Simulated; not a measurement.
SbSI:
```
SbSI
1.0
    9.19520     0.00000     0.00000
    0.00000     4.00257     0.00000
   -0.03878     0.00000     9.92775
Sb S I
4 4 4
Direct
  0.08719   0.75000   0.86232
  0.91281   0.25000   0.13768
  0.41274   0.75000   0.36160
  0.58726   0.25000   0.63840
  0.84283   0.75000   0.97347
  0.15717   0.25000   0.02653
  0.65693   0.75000   0.47467
  0.34307   0.25000   0.52533
  0.05192   0.75000   0.33705
  0.94808   0.25000   0.66295
  0.44739   0.75000   0.83654
  0.55261   0.25000   0.16346
```

Relaxed with LDA.

Map the electron localisation function on the plane through (0.087, 0.750, 0.862) spanned by u = [1, 0, 0] and v = [0, 0, 1] in lattice vectors, from LDA in a plane-wave PAW code.

x is the fraction of u, y of v (the angle between them is 90°; rows are the nearest grid lines); atoms in the plane: Sb at (0.00, 0.00), Sb at (0.33, 0.50), S at (0.76, 0.11), S at (0.57, 0.61), I at (0.96, 0.47), I at (0.36, 0.97).
```
|0002443247765211357762002688888764332000|
|0124553257764211256763000012221112233210|
|3445652257776433466752000000000001233433|
|5666521136787766666520000000000000112445|
|1111000002346666542100000000000000000011|
|0000000000000000000112211000000000000000|
|0000000000000000001244543210000000000000|
|0000000000000000124688888763100000000000|
|3210000000111111246874368987410000012233|
|7775200012333333357840038998510025788887|
|7777411123333333357974479998300157887777|
|5667742344300000234689999984101588765435|
|1467752355300000233335566420003677642571|
|4677752256543334332100000000002577664334|
|6678742246655444331000000000001356666566|
|7776410012454432110000000000000123567777|
|3210000000000000000000000000000000112233|
|0000000000000000000000000123444432100000|
|0000000000000000000000001356777764210000|
|0000000000000000000000025788888887531000|
|2222110000245676653200158998200478753222|
|2333331114677777788710038999744799753332|
|0123432126777666778830027999988998633210|
|0002443247765211357762002688888764332000|
```
Scale: ten equal steps from 0.000 (start of '0') to 0.927 (end of '9'), in the order '0123456789'; x runs from 0.000 to 1.00, y from 0.000 (bottom) to 1.00 (top).

The density is the valence pseudo-density with augmentation charge, so density and ELF within about 1 Å of a nucleus are not all-electron values.

Space group P2_1/m. The first step of the workflow began from a Materials Project structure, measured or hypothetical; the Crystallography Open Database files this formula in space group No. 62, but the cells were not matched. Its standing as an ambient phase is unchecked. The cell lies within 0.08 Å of space group Pnma, so the lower symmetry may be a remainder of the relaxation. The cell was relaxed with LDA under the symmetry of its start; its stability against distortions is not shown here. A crystal of weakly bound chains computed without a dispersion correction: the cell and the soft elastic constants depend strongly on that. Spin–orbit coupling is left out wherever it is not named.

Potentials: the later of the program's two PAW sets.
